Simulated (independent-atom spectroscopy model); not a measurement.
Model calculation of the refractive index n = 1 − δ + i β from Henke atomic scattering factors, independent atoms; the tables cover 30 eV to 30 keV.

The intended calculation: Ta₂C, density 15.025 g/cm³, photon energy 1253.6 eV.

Problem. This was typed. What does the program do?

```yaml
formula: TaC2
density: 15.025   # g/cm3
photon_energy: 1253.6   # eV
```

Solution. It runs and returns δ = 1.114e-03, β = 2.662e-04. The atom counts were typed in reverse order, TaC₂ for Ta₂C. The sound input gives δ = 1.021e-03 and β = 2.785e-04.
